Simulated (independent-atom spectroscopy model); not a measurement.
Simulated characterisation of Li₃SbS₄

Density 2.572 g/cm³ (from a DFT-relaxed cell); formula mass 271 g/mol; mass fractions Li 7.7 %, Sb 45.0 %, S 47.4 %.

**Core-loss edges.** Calculated core-loss signals from Born partial cross sections, each subshell integrated from its own tabulated edge; fine structure, white lines and giant resonances are missing. Listed are K, p, d and f edges from 35 to 3200 eV; where a pair is split by more than 0.35 of the window only the lower edge is given, and overlap of windows is ignored.

Conditions: 80 keV beam, collection semi-angle 50 mrad, window 100 eV.

```
edge (eV)  assignment  relative intensity  cross section (b)
       55        Li K               100.0             131000
       96     Sb N2,3                14.4              56800
      162      S L2,3                90.6              89200
      528     Sb M4,5                 5.4              21400
      766       Sb M3                0.43               1700
     2472         S K               0.080               79.0
```

**Photoelectron survey.** Simulated survey. Each area is atoms × Dirac-Hartree-Slater cross section × dipole angular factor (unpolarised light) × TPP-2M mean free path, with flat transmission and tabulated elemental binding energies, so there are no chemical shifts. The TPP-2M gap parameter is set to 0, which shortens the paths if the solid is an insulator. Listed are full shells bound by more than 14 eV, with kinetic energy above 150 eV and area above 1 % of the strongest (a doublet is listed only if both partners pass the cuts on binding and kinetic energy, and then whole if its stronger partner passes 1 %); Auger lines and the 2s levels of N, O and F are left out, and shallow levels are bands in real solids.

Conditions: photon energy 1486.7 eV, 90° between source and analyser.

```
binding energy (eV)  assignment  relative intensity
               32.1    Sb 4d5/2                16.2
               33.3    Sb 4d3/2                11.3
               54.7       Li 1s                 1.7
               95.6       Sb 4p                26.2
              153.2       Sb 4s                 7.9
              162.5     S 2p3/2                34.9
              163.6     S 2p1/2                17.8
              230.9        S 2s                51.1
              528.2    Sb 3d5/2               100.0
              537.5    Sb 3d3/2                68.7
              766.4    Sb 3p3/2                52.7
              812.7    Sb 3p1/2                24.2
              940.0       Sb 3s                16.1
```
